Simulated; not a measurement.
Ge2Mo:
Space group I4/mmm (No. 139); a = b = 3.337 Å, c = 8.285 Å, α = β = γ = 90.00°

| atom | site | symmetry | x | y | z |
|---|---|---|---|---|---|
| Ge | 4e | 4mm | 0.0000 | 0.0000 | 0.3383 |
| Mo | 2a | 4/mmm | 0.0000 | 0.0000 | 0.0000 |
(The calculation used a cell of 3 atoms; values per cell refer to that cell.)

Relaxed at zero pressure with PBE in a plane-wave PAW code.

Task: The volume is raised by 9 % and shape and atoms relax at that volume. What pressure results, and how do the axes share the change?

Result: -11.2 GPa; a 2.9 %, b 2.9 %, c 3.0 %; the energy rises by 53 meV/atom.

Task: Give the new structure.

Result: 
Space group I4/mmm (No. 139); a = b = 3.432 Å, c = 8.536 Å, α = β = γ = 90.00°

| atom | site | symmetry | x | y | z |
|---|---|---|---|---|---|
| Ge | 4e | 4mm | 0.0000 | 0.0000 | 0.3403 |
| Mo | 2a | 4/mmm | 0.0000 | 0.0000 | 0.0000 |

The phase is kept; no other phase was compared at this pressure.

The workflow started from a Materials Project entry (that database holds measured and hypothetical structures alike); the Crystallography Open Database copy checked does not list it. COD files the formula under space group No. 62, so this cell is another polymorph or a model. Whether it is the stable phase at ambient conditions was not checked. Symmetry was held in the PBE relaxation; its stability against distortions is not shown here. No spin polarisation was allowed.

Potentials: the later of the program's two PAW sets.
